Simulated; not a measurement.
# A decomposition energy, worked out: SiGe4W

Theory: DFT PBE, scalar-relativistic, plane waves, PAW. Settings: cutoff 420 eV, Γ-centred meshes spaced at most about 0.3 Å⁻¹, and about 0.25 Å⁻¹ or finer for metals (2π included), Gaussian smearing. No spin polarisation.

Energies over the elements count from the elements' standard structures at the same level, with no fitted energy shifts.

All energies are static (0 K, no zero-point motion). Spin–orbit coupling, which can matter for W, is left out.

A trial structure of SiGe4W (reached from: ZrTiS4 type (P-3m1); relaxed: space group P-3m1 (No. 164), a = 3.380 Å, c = 10.812 Å) has a formation energy of 0.432 eV/atom. At its composition the lowest mixture among the elements and 9 reference phases computed alike (others may be missing) consists of these:

| phase | source | ΔE_f (eV/atom) |
| --- | --- | --- |
| Ge (solid) | element | -0.003 |
| W (solid) | element | 0.000 |
| Si2W (I4/mmm) | Materials Project | -0.339 |

The lowest database cell of Ge (-0.003) lies slightly below the reference, hence the non-zero entry.

Question: Write the balanced decomposition and find its energy per atom, per formula unit and per mole of formula units.

Answer: Balancing Si, Ge and W gives 2 SiGe4W → 8 Ge + W + Si2W. The left side holds 12 atoms, and the products take 8/12 (Ge), 1/12 (W) and 3/12 (Si2W) of them. The mixture therefore lies at 8/12 × (-0.003) + 1/12 × (0.000) + 3/12 × (-0.339) = -0.087 eV/atom. The reaction energy is -0.087 − (0.432) = -0.519 eV/atom. Times 6 atoms that is -3.114 eV per SiGe4W, and times 96.485 it is -300 kJ per mole of SiGe4W. Decomposition is downhill, so the trial structure is unstable against this mixture.
